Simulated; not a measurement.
## Is this SiB₆ stable against decomposition?

The calculation used DFT PBE, scalar-relativistic, plane waves, PAW. Settings: cutoff 420 eV, Γ-centred meshes spaced at most about 0.3 Å⁻¹, and about 0.25 Å⁻¹ or finer for metals (2π included), Gaussian smearing. No spin polarisation.

The zero of energy is the elements' standard structures at the same level; no fitted shifts are applied.

Temperature and zero-point effects are left out.

The competitors are the elements and 2 reference phases of this chemical system (from databases or known types: SiB3, SiB6), relaxed at the same level; other known phases may be missing.

The candidate was reached from: a relaxed cell, shaken at random and relaxed again.

```cif
data_structure
_symmetry_space_group_name_H-M 'R3m:H'
_symmetry_Int_Tables_number 160
_cell_length_a 5.8502
_cell_length_b 5.8502
_cell_length_c 7.4860
_cell_angle_alpha 90.000
_cell_angle_beta 90.000
_cell_angle_gamma 120.000
_cell_volume 221.88
loop_
_atom_site_label
_atom_site_type_symbol
_atom_site_symmetry_multiplicity
_atom_site_Wyckoff_symbol
_atom_site_fract_x
_atom_site_fract_y
_atom_site_fract_z
_atom_site_occupancy
Si1 Si 3 a 0.33333 0.66667 0.53696 1
B1 B 9 b 0.43461 0.86923 0.09485 1
B2 B 9 b 0.23015 0.46030 0.28177 1
```

Problem. Is it stable, and against what?

Solution. Not stable. Its formation energy is 0.303 eV/atom. The lowest competing mixture at this composition is this:

```
phase    space group             source  share of atoms  ΔE_f (eV/atom)
    B              -            element          0.4286           0.000
 SiB3  Imma (No. 74)  Materials Project          0.5714          -0.040
```

The mixture lies at -0.023 eV/atom, and the candidate lies 0.33 eV/atom above it. The candidate matches no cell in the subsets of the Crystallography Open Database and the Materials Project at hand. A phase this far over the hull is unlikely to be made. The Crystallography Open Database lists this formula in another space group (No. 221). It holds B–B bonds in all directions (shortest 1.70 Å).
